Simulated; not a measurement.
With r²SCAN in a plane-wave PAW code, NbHO3 in the orthorhombic phase (Pmm2; Pearson symbol oP5) relaxes to a = 3.817 Å, b = 4.101 Å, c = 4.066 Å. O on 1b has 2 nearest neighbours from 1.93 Å (bent). Its formation energy from the elements is -2.21 eV/atom, with no fitted shifts.

The Kohn–Sham gap is 2.14 eV (indirect). HSE06 on the same cell gives 3.13 eV. Gap from r²SCAN with spin–orbit coupling: 2.14 eV. Electrons at the band edge weigh 0.26, 0.55, 21 mₑ (principal values). The magnetic state found is non-magnetic (starting moments vanished).

An equation-of-state fit gives a bulk modulus of 101 GPa. Bader charges are Nb +2.88, O -1.23 to -1.11, H +0.61 e.

The start of the workflow was typed in or built on a structure type; neither database checked (COD, Materials Project) lists it. Its standing as an ambient phase is unchecked. Symmetry was held in the r²SCAN relaxation; whether a distortion lowers the energy is not shown. The workflow began spin-polarised and lost its moments. The cell computed holds one magnetic atom, so no antiferromagnetic order was within reach. The references are the lowest solids computed at this level, not always the standard phases (solids in place of the gases). Scalar-relativistic: spin–orbit coupling is off unless named, which matters more the heavier the elements.

Potentials: the earlier of the program's two PAW sets. The files were generated under PBE; for other functionals the program regenerates the frozen cores, and for LDA and PBEsol the local potential too.
